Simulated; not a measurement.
GaNi:
```xyz
2
Lattice="2.8734 0.0000 0.0000 0.0000 2.8734 0.0000 0.0000 0.0000 2.8723" Properties=species:S:1:pos:R:3 pbc="T T T"
Ga     1.4367     1.4367     1.4362
Ni     0.0000     0.0000     0.0000
```

Relaxed with PBEsol. Special points in fractions of this cell's reciprocal vectors: Γ (0.000, 0.000, 0.000); X (0.000, 0.500, 0.000); M (0.500, 0.500, 0.000); Z (0.000, 0.000, 0.500); R (0.000, 0.500, 0.500); A (0.500, 0.500, 0.500).

Q: List the band energies nearest the Fermi level at these points for plane-wave PAW PBEsol with spin–orbit coupling.

A: In eV from the Fermi level; about four levels below and three above (degenerate sets whole), none deeper than 8.9 eV; points with the same levels are listed once.

| k | below | above |
|---|---|---|
| Γ | -1.56 -1.56 -1.55 -1.55 -1.42 -1.42 | 4.65 4.65 4.96 4.96 |
| X | -1.50 -1.50 -0.71 -0.71 | 10.11 10.11 10.36 10.36 |
| M | -1.89 -1.89 -1.04 -1.04 | 1.46 1.46 2.27 2.27 |
| Z | -1.50 -1.50 -0.70 -0.70 | 10.10 10.10 10.35 10.35 |
| A | -1.01 -1.01 -1.01 -1.01 | 0.53 0.53 3.29 3.29 |

Space group Pm-3m (CsCl type). A made-up cell: these elements were put on the sites of a structure type; the Crystallography Open Database files this formula in space group No. 221, but the cells were not matched. Its standing as an ambient phase is unchecked. The cell was relaxed with PBEsol under the symmetry of its start; its stability against distortions is not shown here. The workflow began spin-polarised and lost its moments. Point labels and valley counts follow the cell and symmetry of the run, lower than the named group.

Potentials: the earlier of the program's two PAW sets. The files were generated under PBE; for other functionals the program regenerates the frozen cores, and for LDA and PBEsol the local potential too.
